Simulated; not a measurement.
MoP$_{2}$ in space group Cmc2_1 (No. 36; Mo on 4a, P on 4a, P on 4a) at seven volumes, plane-wave PAW PBEsol, shape and atoms relaxed at each. One row is withheld.

```tsv
V (Å³/atom)	P (GPa)
13.073	21.34
13.504	13.20
13.935	?
14.366	0.00
14.797	-5.27
15.228	-9.76
15.659	-13.58
```

**Question.** Fit the shown pressures and predict the withheld one.

**Answer.** P = (3/2)B₀(x^(7/2) − x^(5/2))[1 + (3/4)(B′ − 4)(x − 1)] with x = (V₀/V)^(2/3). Least squares on the six rows gives V₀ = 14.366 Å³/atom, B₀ = 188 GPa, B′ = 4.00. At V = 13.935, x = 1.0205 and P = 6.09 GPa. The run itself gave 6.13 GPa.

The workflow started from a Materials Project entry (that database holds measured and hypothetical structures alike); the Crystallography Open Database copy checked does not list it. Whether it is the stable phase at ambient conditions was not checked. The PBEsol relaxation kept the symmetry of its start; of distortions, only those at the zone centre were tested. The run is not spin-polarised.

Potentials: the earlier of the program's two PAW sets. The files were generated under PBE; for other functionals the program regenerates the frozen cores, and for LDA and PBEsol the local potential too.
